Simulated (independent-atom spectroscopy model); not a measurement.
Calculated for a thin film: kinematic factor at the mean atomic weight, Rutherford cross section in the laboratory frame with L'Ecuyer screening, area = atoms × cross section. Energy loss, isotope splitting and nuclear resonances are left out, resolution is ideal, and atoms about as light as the ion give no peak. Conditions: 2 MeV ⁴He ions, scattering angle 120°.

Problem. Which composition gives this spectrum?

| energy (keV) | relative intensity |
| --- | --- |
| 269 | 0.96 |
| 927 | 30.6 |
| 1555 | 61.6 |
| 1629 | 100.0 |

In this model the signal per atom, relative to the largest, is 0.00718 for the peak at 269, 0.0765 for the peak at 927, 0.616 for the peak at 1555, 1.00 for the peak at 1629.

A. Li₆TiNi₇O₁₆
B. Li₄TiNi₃O₈
C. Li₃TiNi₄O₈
D. Li₄Ti₃Ni₃O₁₂

Solution. D. Assignments: 269 Li, 927 O, 1555 Ti, 1629 Ni. Intensity over signal per atom gives Li 0.96/0.00718 ≈ 130, O 30.6/0.0765 ≈ 400, Ti 61.6/0.616 ≈ 100, Ni 100.0/1.00 ≈ 100, in the ratio 4 : 12 : 3 : 3.
